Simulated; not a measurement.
VGe$_{2}$:
```
VGe2
1.0
    4.77541     0.00000     0.00000
   -2.38771     4.13563     0.00000
    0.00000     0.00000     6.58049
V Ge
3 6
Direct
  0.50000   0.00000   0.00000
  0.50000   0.50000   0.33333
  0.00000   0.50000   0.66667
  0.83378   0.66755   0.00000
  0.16622   0.83378   0.33333
  0.33245   0.16622   0.66667
  0.16622   0.33245   0.00000
  0.83378   0.16622   0.33333
  0.66755   0.83378   0.66667
```
The run started spin-polarised and ended ferromagnetic.

Relaxed with r²SCAN. Special points in fractions of this cell's reciprocal vectors: Γ (0.000, 0.000, 0.000); M (0.500, 0.000, 0.000); K (0.333, 0.333, 0.000); A (0.000, 0.000, 0.500); L (0.500, 0.000, 0.500); H (0.333, 0.333, 0.500).

### Question
List the band energies nearest the Fermi level at these points for DFT-r²SCAN with PAW potentials.

### Answer
In eV from the Fermi level; about four levels below and three above (degenerate sets whole), none deeper than 8.9 eV; points with the same levels are listed once.

| k | below | above |
|---|---|---|
| Γ ↑ | -2.04 -2.04 -1.79 -1.79 -1.77 | 0.18 1.70 1.84 1.84 |
| M ↑ | -0.85 -0.53 -0.20 -0.12 | 0.18 0.81 1.00 |
| K ↑ | -1.56 -1.56 -1.31 -1.26 -1.26 | 0.01 0.07 0.07 |
| A ↑ | -1.91 -1.91 -1.89 -1.47 | 0.24 0.24 1.25 |
| L ↑ | -1.46 -1.36 -0.61 -0.36 | 0.46 0.85 1.16 |
| H ↑ | -0.66 -0.66 -0.27 -0.27 | 0.33 0.89 1.51 1.51 |
| Γ ↓ | -1.93 -1.93 -1.67 -1.67 -1.64 | 0.83 1.95 2.29 |
| M ↓ | -1.29 -1.08 -0.46 -0.10 | 0.34 0.36 0.83 |
| K ↓ | -1.25 -1.25 -1.11 -0.96 -0.96 | 0.63 0.63 0.63 |
| A ↓ | -1.64 -1.60 -1.60 -1.32 | 0.85 0.85 1.93 |
| L ↓ | -1.32 -1.15 -1.13 -0.21 | 0.14 1.10 1.24 |
| H ↓ | -2.11 -1.86 -0.21 -0.21 | 0.25 0.25 0.80 |

Space group P6_222. The workflow started from a Materials Project entry (that database holds measured and hypothetical structures alike); the Crystallography Open Database copy checked does not list it. Whether it is the stable phase at ambient conditions was not checked. The cell was relaxed with r²SCAN under the symmetry of its start; its stability against distortions is not shown here. The final state is ferromagnetic, the only order run, not a proven ground state. Other orbital occupations within this spin state were not tried. Spin–orbit coupling is left out wherever it is not named.

Potentials: the later of the program's two PAW sets.
